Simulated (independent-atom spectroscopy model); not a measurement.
**X-ray reflectivity of Fe / SiO₂**

Model calculation of the specular X-ray reflectivity by Parratt recursion with Névot-Croce roughness and Henke factors; no beam divergence or background; θ is the grazing angle of incidence, not 2θ. Photon energy 8047.8 eV; layers from the top.

```
layer  density (g/cm³)  thickness (nm)  roughness of its top (nm)
   Fe             7.23            1.67                       0.56
 SiO₂              2.2       substrate                       0.56
```

```
θ (°)  log₁₀ R
  0.1    -0.03
 0.15    -0.06
  0.2    -0.10
 0.25    -0.79
  0.3    -1.12
 0.35    -1.34
  0.4    -1.52
 0.45    -1.66
  0.5    -1.79
 0.55    -1.91
  0.6    -2.02
 0.65    -2.12
  0.7    -2.23
 0.75    -2.32
  0.8    -2.42
 0.85    -2.51
  0.9    -2.60
 0.95    -2.70
    1    -2.79
 1.05    -2.88
  1.1    -2.98
 1.15    -3.07
  1.2    -3.17
 1.25    -3.27
  1.3    -3.36
 1.35    -3.46
  1.4    -3.57
 1.45    -3.67
  1.5    -3.78
 1.55    -3.89
  1.6    -4.00
 1.65    -4.11
  1.7    -4.23
 1.75    -4.35
  1.8    -4.47
 1.85    -4.60
  1.9    -4.73
 1.95    -4.87
    2    -5.01
 2.05    -5.16
  2.1    -5.31
 2.15    -5.47
  2.2    -5.63
 2.25    -5.81
  2.3    -5.99
 2.35    -6.18
  2.4    -6.38
 2.45    -6.59
  2.5    -6.81
 2.55    -7.04
  2.6    -7.26
 2.65    -7.45
  2.7    -7.59
 2.75    -7.65
  2.8    -7.66
 2.85    -7.65
  2.9    -7.64
 2.95    -7.64
    3    -7.64
 3.05    -7.66
```

The reflectivity stays below one half from 0.25° on. Away from its ends the grid shows 1 minimum deeper than 0.02 in log₁₀ R, and log₁₀ R is -7.7 at 3.05°.
